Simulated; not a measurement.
According to PBEsol (plane waves, PAW), SrHfO3 in the cubic perovskite structure (Pm-3m) relaxes to a = 4.106 Å. Sr has 12 nearest neighbours from 2.90 Å (cuboctahedral); Hf has 6 nearest neighbours from 2.05 Å (octahedral). Against the elements it lies at -3.34 eV/atom, with no fitted shifts.

The Kohn–Sham gap is 3.72 eV (indirect). The valence maximum lies at R and the conduction minimum at Γ. HSE06 on the same cell gives 5.38 eV. Gap from PBEsol with spin–orbit coupling: 3.64 eV.

An equation-of-state fit gives a bulk modulus of 171 GPa. The relaxed-ion elastic constants in GPa are C11 = 365, C12 = 74.1, C44 = 80.8. The elastic constants imply a Debye temperature near 508 K. Perturbation theory gives ε∞ = 4.47. Born charges are Sr +2.59, Hf +5.76, O -2.78 e. Bader charges are Sr +1.59, Hf +2.56, O -1.38 e.

The first step of the workflow began from a Materials Project structure, measured or hypothetical; the Crystallography Open Database files this formula in space group No. 221, but the cells were not matched. Its standing as an ambient phase is unchecked. The PBEsol relaxation kept the symmetry of its start; its stability against distortions is not shown here. The run is not spin-polarised. The references are the lowest solids computed at this level, not always the standard phases (solids in place of the gases). Spin–orbit coupling is left out wherever it is not named.

Potentials: the later of the program's two PAW sets.
